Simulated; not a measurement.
## Stress against strain in Li

```xyz
1
Lattice="0.0000 2.2020 2.2020 2.2020 0.0000 2.2020 2.2020 2.2020 0.0000" Properties=species:S:1:pos:R:3 pbc="T T T"
Li    0.0000    0.0000    0.0000
```

The cell is COD entry 9008473, as deposited and not checked against the literature; nothing was relaxed.

Theory: DFT, LDA, all-electron LAPW, scalar-relativistic.

The runs use a Γ-centred 16×16×16 k mesh, Fermi–Dirac smearing of 0.05 eV, basis error target 0.5 meV/atom, no spin polarisation.

The strain is applied along the Cartesian axes of the cell as listed (γ is the engineering shear, twice εxy = εyz = εzx). Fractional coordinates are held (clamped ions).

σ is the change of stress from the unstrained cell, whose pressure is -1.47 GPa (positive in compression); in σ tension is positive, so slopes are stress–strain coefficients at that pressure. In a metal the k mesh adds noise.

Only quantities that a quadratic follows smoothly over the whole series are listed; rougher ones are left out.

```
      γ  σxy (GPa)
-0.0200      -0.21
-0.0100      -0.11
 0.0000       0.00
 0.0200       0.27
```

Q: Fit the series and read off the stiffness at zero strain.

A: Least-squares fits y = p0 + p1 x + p2 x² to the rows give σxy (GPa): p1 = 12, p2 = 73. So C44 (clamped ions) = 12 GPa.

Q: One run, at γ = 0.0100, is withheld. Predict its row.

A: The fits give 0.13; the run gave 0.13.

Timing: 5 timed runs behind this took 2.8 to 4 s of wall time each (median 3.9 s), on one thread of Arm Neoverse V1 or Arm Neoverse V2. Launch command: `dft run input.yaml --threads 1 --pin off --max-ram 3072MiB --backend cpu --events-out ev --progress --plain --runs-dir out`. The hosts were shared, and the program was a development build.
